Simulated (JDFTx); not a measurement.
An input for a modified build of JDFTx (Li(1 0 -1 1), linear PCM (GLSSA13), water, 2 M NaF; bohr, hartree) and the course of its log:

```
lattice \
  5.8178427691 2.9089213940 0.0000000000 \
  0.0000000000 14.1904339894 0.0000000000 \
  0.0000000000 0.0000000000 47.9990435655
coords-type Lattice
ion Li 0.6661060901 0.5011211530 -0.1803653977 0
ion Li 0.8479890952 0.1373551430 -0.1274713850 0
ion Li 0.5182188737 0.7968955860 -0.1042309990 0
ion Li 0.1884486517 0.4564360300 -0.0809906130 0
ion Li 0.3689998967 0.0953335400 -0.0232403860 0
ion Li 0.0392296749 0.7548739835 0.0000000000 0
ion Li 0.7094594532 0.4144144270 0.0232403860 0
ion Li 0.8900106982 0.0533119370 0.0809906130 0
ion Li 0.5602404762 0.7128523810 0.1042309990 0
ion Li 0.2304702547 0.3723928240 0.1274713850 0
ion Li 0.4123532597 0.0086268139 0.1803653977 0
ion-species pseudo/li_pbe_v1.4.upf
elec-cutoff 20 100
elec-ex-corr gga-PBE
coulomb-interaction Slab 001
coulomb-truncation-embed 0 0 0
kpoint-folding 8 8 1
elec-smearing Fermi 0.01
elec-n-bands 31
electronic-scf nIterations 100 energyDiffThreshold 1e-08
fluid LinearPCM
pcm-variant GLSSA13
fluid-solvent H2O
fluid-cation Na+ 2
fluid-anion F- 2
fluid-minimize nIterations 400 knormThreshold 1e-12
wavefunction read vac.wfns
elec-initial-eigenvals vac.eigenvals
dump-name f0.$VAR
dump End State Ecomponents EigStats BandEigs Forces ElecDensity IonicPositions Fillings Kpoints Dtot FluidDebug BoundCharge FluidDensity
```

```
[one cycle in 5 is shown, and the last three; fluid-solver lines are left out]
	FillingsUpdate:  mu: -0.096488023  nElectrons: 33.000000
SCF: Cycle:  0   F: -79.595817136564690   dF: -2.372e-02   |Residual|: 2.166e-02   |deigs|: 3.802e-03
	FillingsUpdate:  mu: -0.024911428  nElectrons: 33.000000
SCF: Cycle:  5   F: -79.614895776360427   dF: +3.438e-03   |Residual|: 2.194e-02   |deigs|: 5.819e-02
	FillingsUpdate:  mu: -0.007279696  nElectrons: 33.000000
SCF: Cycle: 10   F: -79.411575246911880   dF: +5.150e-02   |Residual|: 4.536e-02   |deigs|: 4.231e-03
	FillingsUpdate:  mu: -0.026947069  nElectrons: 33.000000
SCF: Cycle: 15   F: -79.635680597570314   dF: -2.981e-03   |Residual|: 1.819e-02   |deigs|: 5.557e-03
	FillingsUpdate:  mu: -0.009531411  nElectrons: 33.000000
SCF: Cycle: 20   F: -79.302859019665377   dF: +2.483e-01   |Residual|: 6.212e-02   |deigs|: 1.293e-02
	FillingsUpdate:  mu: -0.015571398  nElectrons: 33.000000
SCF: Cycle: 25   F: -79.624411102633815   dF: -3.521e-03   |Residual|: 2.005e-02   |deigs|: 4.744e-03
	FillingsUpdate:  mu: -0.010940057  nElectrons: 33.000000
SCF: Cycle: 30   F: -79.611581885478046   dF: -1.022e-01   |Residual|: 2.293e-02   |deigs|: 6.010e-03
	FillingsUpdate:  mu: -0.015242794  nElectrons: 33.000000
SCF: Cycle: 35   F: -79.614919689971273   dF: -1.728e-01   |Residual|: 2.319e-02   |deigs|: 1.768e-02
	FillingsUpdate:  mu: -0.020520415  nElectrons: 33.000000
SCF: Cycle: 40   F: -79.635594882045638   dF: -7.674e-02   |Residual|: 1.889e-02   |deigs|: 7.450e-03
	FillingsUpdate:  mu: -0.018359924  nElectrons: 33.000000
SCF: Cycle: 45   F: -79.619979616958460   dF: -3.603e-03   |Residual|: 2.301e-02   |deigs|: 1.543e-03
	FillingsUpdate:  mu: -0.019764975  nElectrons: 33.000000
SCF: Cycle: 50   F: -79.593943070595415   dF: +2.902e-02   |Residual|: 2.804e-02   |deigs|: 2.841e-03
	FillingsUpdate:  mu: -0.027631506  nElectrons: 33.000000
SCF: Cycle: 55   F: -79.624673175830978   dF: +1.018e-02   |Residual|: 2.689e-02   |deigs|: 3.778e-03
	FillingsUpdate:  mu: -0.024061044  nElectrons: 33.000000
SCF: Cycle: 60   F: -79.612716382732060   dF: +2.224e-02   |Residual|: 2.549e-02   |deigs|: 3.550e-03
	FillingsUpdate:  mu: -0.028821876  nElectrons: 33.000000
SCF: Cycle: 65   F: -79.636727267101037   dF: -4.856e-03   |Residual|: 2.235e-02   |deigs|: 5.193e-03
	FillingsUpdate:  mu: -0.031686686  nElectrons: 33.000000
SCF: Cycle: 70   F: -79.658726662884533   dF: -2.799e-03   |Residual|: 1.541e-02   |deigs|: 2.614e-03
	FillingsUpdate:  mu: -0.030327226  nElectrons: 33.000000
SCF: Cycle: 75   F: -79.658453350447274   dF: -7.741e-03   |Residual|: 1.945e-02   |deigs|: 2.387e-03
	FillingsUpdate:  mu: -0.047507613  nElectrons: 33.000000
SCF: Cycle: 80   F: -79.673666275000457   dF: -6.549e-04   |Residual|: 1.132e-02   |deigs|: 7.568e-03
	FillingsUpdate:  mu: -0.041709484  nElectrons: 33.000000
SCF: Cycle: 85   F: -79.673993986526852   dF: -2.913e-04   |Residual|: 9.161e-03   |deigs|: 3.292e-03
	FillingsUpdate:  mu: -0.037873663  nElectrons: 33.000000
SCF: Cycle: 90   F: -79.672146569816917   dF: -1.539e-03   |Residual|: 1.169e-02   |deigs|: 4.712e-03
	FillingsUpdate:  mu: -0.035691744  nElectrons: 33.000000
SCF: Cycle: 95   F: -79.669798936531237   dF: +2.173e-03   |Residual|: 1.499e-02   |deigs|: 7.892e-03
	FillingsUpdate:  mu: -0.045769896  nElectrons: 33.000000
SCF: Cycle: 97   F: -79.673176535335585   dF: -1.862e-04   |Residual|: 1.280e-02   |deigs|: 5.175e-03
	FillingsUpdate:  mu: -0.043437604  nElectrons: 33.000000
SCF: Cycle: 98   F: -79.671799856470642   dF: +1.377e-03   |Residual|: 1.422e-02   |deigs|: 3.538e-03
	FillingsUpdate:  mu: -0.045256917  nElectrons: 33.000000
SCF: Cycle: 99   F: -79.673707518192344   dF: -1.908e-03   |Residual|: 1.412e-02   |deigs|: 2.288e-03
SCF: None of the convergence criteria satisfied after 100 iterations.
IonicMinimize: Iter:   0  F: -79.673707518192344  |grad|_K:  0.000e+00
IonicMinimize: Converged (|grad|_K<1.000000e-04).
```

This run gave no converged result. The electronic loop ended without meeting its threshold, so the last energy, levels and forces aren't results.
